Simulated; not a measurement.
Be (bcc, W type)

```yaml
crystal:
  lattice:
    - [-2.46144, 2.46144, 2.46144]
    - [1.23072, -1.23072, 1.23072]
    - [1.23072, 1.23072, -1.23072]
  atoms:
    - { symbol: Be, position: [0.00000, 0.00000, 0.00000] }
    - { symbol: Be, position: [0.50000, 0.00000, 0.00000] }
```

A phonon eigenvector at N = (0.5, 0.0, 0.0) is frozen into this cell: atom i moves by Q times the vector below, so Q is the largest atomic displacement, in Å. The cell is held. (q is in reciprocal vectors of the primitive cell; the cell shown is doubled to hold the pattern.)

```csv
atom,x,y,z
Be1,0.000,0.707,-0.707
Be2,0.000,-0.707,0.707
```

Computed with LDA (plane waves to 420 eV, PAW, scalar-relativistic). k mesh 13×26×26 (Γ-centred), Fermi-Dirac smearing 0.05 eV. E stands for the smeared free energy. With partly filled bands, energies and forces of such displacements shift with the k mesh and the smearing. Be was relaxed with its symmetry unable to fall. This structure of Be comes from the Materials Project and wasn't matched to a measured cell, so whether it has been observed is unchecked; the measured ambient cells at hand have space group No. 194. ΔE is measured from the undisplaced structure. The last digit holds for this mesh only.

| Q (Å) | ΔE (meV/cell) |
|---|---|
| -0.2750 | withheld |
| -0.2292 | 16.35 |
| -0.1833 | 0.90 |
| -0.1375 | -1.49 |
| -0.0917 | -0.91 |
| -0.0458 | -0.40 |
| 0.0000 | 0.00 |
| 0.0458 | -0.40 |
| 0.0917 | -0.91 |
| 0.1375 | -1.49 |
| 0.1833 | 0.90 |
| 0.2292 | 16.35 |
| 0.2750 | withheld |

**Question.** Fit an even polynomial form (powers 2, 4, 6) to the given rows and predict ΔE at Q = 0.2750.

**Answer.** Least squares on the 11 given rows: ΔE = (-88.92)·Q² + (-3844)·Q⁴ + (218100)·Q⁶, in meV/cell with Q in Å; root-mean-square residual 0.096 meV/cell. At 0.2750 the fit gives 65.62 meV/cell; the calculation gives 55.58 meV/cell, so the extrapolation is off by 10.04 (+18.1 %). The quadratic term alone would give -6.72 meV/cell: it is negative, as the undisplaced cell is unstable along this move.

(For displaced atoms, the force is minus the slope of the energy, and its curvature is a force constant, which sets phonon frequencies.)
